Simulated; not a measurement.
Formation energies at 0 K from plane-wave PAW PBE, against the elements in the same set-up, with no fitted corrections:

```csv
phase,ΔH_f (eV/atom)
"Si3Ru2, Pbcn (Pearson symbol oP40)",-0.621
"Si2Ru, Cmce (Si on 16g, Si on 16g, Ru on 8d, Ru on 8f)",-0.533
"SiRu3, Fm-3m (Si on 4a, Ru on 4b, Ru on 8c)",0.053
"SiRu, CsCl type",-0.628
"SiRu2, P4/nmm (Ru on 2a, Ru on 2c, Si on 2c)",-0.227
```

Is SiRu2, P4/nmm (Ru on 2a, Ru on 2c, Si on 2c) stable against these phases and the elements?

The lowest competing mixture is 0.67 SiRu + 0.33 Ru (fractions of atoms) at -0.419 eV/atom, so it lies 192 meV/atom above it and would decompose. The full set behind this holds at least three quarters of the ordered compounds of these elements in the selection from the Crystallography Open Database that was checked; others could change the result.

Constructed cells (a structure type filled with these elements, in neither database checked): SiRu2, P4/nmm (Ru on 2a, Ru on 2c, Si on 2c); SiRu3, Fm-3m (Si on 4a, Ru on 4b, Ru on 8c). Standing as an ambient phase not checked: Si3Ru2, Pbcn (Pearson symbol oP40); Si2Ru, Cmce (Si on 16g, Si on 16g, Ru on 8d, Ru on 8f); SiRu, CsCl type. All cells were relaxed under the symmetry of their starts (and spin orders); stability against distortions was not tested throughout. Rows with no word on spin ran without spin polarisation. Scalar-relativistic: spin–orbit coupling is off unless named, which matters more the heavier the elements.

Potentials: the later of the program's two PAW sets.

Formation energies count from the lowest solids of the elements computed at the same level, not from gases.
